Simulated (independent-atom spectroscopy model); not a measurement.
Calculated: angle-resolved photoelectron peak ratio of a uniform film on a substrate, with effective attenuation lengths from TPP-2M inelastic mean free paths (nominal band gaps) corrected for elastic scattering by the single-scattering albedo, Dirac-Hartree-Slater cross sections, magic-angle geometry in the dipole approximation. Angles are from the surface normal. Film Al₂O₃ (3.81 g/cm³) on SiO₂ (2.2 g/cm³), photon energy 1486.7 eV, peaks Al 2s (film) and Si 2s (substrate).

Attenuation lengths: 2.85 nm for the film peak in the film, 2.79 nm for the substrate peak in the film and 3.46 nm in the substrate.

Q: The model is R = R∞·[1 − exp(−d/(L_f cos θ))]/exp(−d/(L_s cos θ)), with L_f and L_s the lengths of the film and substrate peaks in the film, and R∞ = 1.328 the ratio of the two bulk signals. How thick is the film?

| emission angle (°) | film/substrate ratio |
| --- | --- |
| 0 | 0.190 |
| 10 | 0.193 |
| 20 | 0.203 |
| 30 | 0.222 |
| 40 | 0.253 |
| 45 | 0.277 |
| 50 | 0.307 |
| 55 | 0.349 |

A: d = 0.38 nm. At normal emission 1 − exp(−d/L_f) = 0.125 and exp(−d/L_s) = 0.873, which gives R ≈ 0.190.
